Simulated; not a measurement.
# Trial structures of CsCaBr₃

CsCaBr₃ was placed in 5 structures, taken from a database of computed structures, borrowed from other compounds or built from prototypes, and relaxed with PBEsol and then r2SCAN+rVV10 in a PAW code, symmetry kept. Energies are static, from a final single point; gaps are the least over its mesh and special points. Computed values for non-magnetic cells; some structures come from databases, others from prototypes and may be hypothetical.

```
                        start  ends in  volume (Å³/atom)  energy, r2SCAN+rVV10 (meV/atom)  gap, r2SCAN+rVV10 (eV)     shaken (PBEsol)
        NaNbO3 type (No. 148)      R-3             39.15                               61                    5.01          not tested
             cubic perovskite    Pm-3m             36.19                                2                    5.18         falls 4 meV
       BiSbTe3 type (No. 160)      R3m             36.98                              254                    3.41       falls 133 meV
database cell Pm-3m (5 atoms)    Pm-3m             36.19                                2                    5.18  returns (10 atoms)
        NaNbO3 type (No. 161)     R-3c             36.05                                0                    5.23          not tested
```
Energies count from the lowest cell; the last column tells what a randomly displaced small cell does when relaxed without symmetry, which tests only the distortions that fit it.

The two lowest cells, from NaNbO3 type (No. 161) and database cell Pm-3m (5 atoms), differ by 2 meV an atom, too little for a functional to decide. With PBEsol some shaken cells land within 15 meV an atom of the lowest symmetric one. Other structures, not tried here, could lie lower.

The start from cubic perovskite relaxes into the same structure as database cell Pm-3m (5 atoms). The falls are PBEsol's, in meV an atom on the shaken cell's own mesh; a cell that falls isn't a minimum, and its place in the table may change once it distorts.

The cells in order of energy (the first three):
- NaNbO3 type (No. 161): R-3c, 36.05 Å³ an atom. Cs has 12 Br at 3.72–4.31 Å; Ca has 6 Br at 2.84 Å; Br has 2 Ca at 2.84 Å and 4 Cs at 3.72–4.31 Å.
- database cell Pm-3m (5 atoms): Pm-3m, 36.19 Å³ an atom. Around Cs lie 12 Br at 4.00 Å; around Ca lie 6 Br at 2.83 Å; around Br lie 2 Ca at 2.83 Å and 4 Cs at 4.00 Å.
- NaNbO3 type (No. 148): R-3, 39.15 Å³ an atom. Cs has 6 Br at 3.53–3.65 Å; Ca has 6 Br at 2.89–2.91 Å; Br has 2 Ca at 2.89–2.91 Å and 2 Cs at 3.53–3.65 Å.

The lowest symmetric cell:
```xyz
10
Lattice="4.0145 2.3178 6.4575 -4.0145 2.3178 6.4575 0.0000 -4.6355 6.4575" Properties=species:S:1:pos:R:3 pbc="T T T"
Cs    0.0000    0.0000   14.4191
Cs    0.0000    0.0000    4.7328
Ca    0.0000    0.0000   19.2627
Ca    0.0000    0.0000    9.5765
Br    1.8572    1.4174    7.9612
Br   -2.1561    0.8996    7.9612
Br    0.2989   -2.3170    7.9612
Br    2.1573   -0.9004   11.1899
Br   -1.8584   -1.4181   11.1899
Br   -0.2989    2.3185   11.1899
```

The runs are scalar-relativistic, without spin-orbit coupling.

Wall time of the runs: r2SCAN+rVV10 single point (5 runs, 5 to 10 atoms), 9.6 to 60 s each on 2 to 4 threads; PBEsol relaxation (8 runs, 5 to 20 atoms), 4.6 s to 7.1 min each on 2 to 4 threads, plus one NVIDIA H100 GPU for one of the runs; r2SCAN+rVV10 relaxation (5 runs, 5 to 10 atoms), 24 s to 2.2 min each on 2 to 4 threads. They ran on 2 to 4 threads of various AMD EPYC and Arm Neoverse processors, plus one NVIDIA H100 GPU for one of the runs. Launch command of the longest: `dft run input.yaml --threads 2 --pin off --max-ram 2211MiB --backend cpu --events-out ev --progress --plain --runs-dir out`. This isn't a like-for-like benchmark. The hosts were shared, and the program was a development build.
